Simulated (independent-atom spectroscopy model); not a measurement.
## X-ray fluorescence of Lu₂Pt₂O₇

Material: Lu₂Pt₂O₇, density 11.171 g/cm³ (from a DFT-relaxed cell). Simulated primary fluorescence of a thick homogeneous sample (Sherman equation, xraylib cascade cross sections); no secondary enhancement or detector response. Only a fixed set of main lines is modelled (Kα, Kβ; from Sc Lℓ, Lη, Lα, Lβ1-4,6,15, Lγ1-3; from Gd Mα and Mβ, which are rough), and Siegbahn partners within 80 eV are merged at their weighted mean. Lines under 1 keV or 0.3 % are left out.

Conditions: 12 keV photons, incidence 90°, take-off 30° from the surface.

| energy (keV) | assignment | relative intensity | depth (μm) |
| --- | --- | --- | --- |
| 1.582 | Lu Mα1,2 | 1.9 | 0.28 |
| 1.633 | Lu Mβ | 0.39 | 0.20 |
| 2.050 | Pt Mα1,2 | 1.6 | 0.20 |
| 2.127 | Pt Mβ | 0.55 | 0.22 |
| 6.753 | Lu Lℓ | 2.5 | 1.4 |
| 7.650 | Lu Lα1,2 | 68.3 | 1.7 |
| 7.857 | Lu Lη | 1.2 | 1.8 |
| 8.266 | Pt Lℓ | 6.1 | 2.0 |
| 8.607 | Lu Lβ4 | 6.6 | 2.1 |
| 8.709 | Lu Lβ1 | 50.7 | 2.1 |
| 8.738 | Lu Lβ6 | 0.90 | 2.1 |
| 8.847 | Lu Lβ3 | 8.9 | 2.2 |
| 9.048 | Lu Lβ2,15 | 15.3 | 2.2 |
| 9.362 | Pt Lα2 | 11.2 | 1.8 |
| 9.443 | Pt Lα1 | 100.0 | 1.8 |
| 10.144 | Lu Lγ1 | 8.6 | 2.0 |
| 10.490 | Lu Lγ2,3 | 3.3 | 1.8 |
| 10.840 | Pt Lβ6 | 1.5 | 1.9 |
| 11.248 | Pt Lβ2,15 | 22.4 | 1.9 |

The depth is the 1/e sampling depth of each line in this geometry.

No peak is listed for O: its lines are not excited, lie outside the range or fall under the cut.
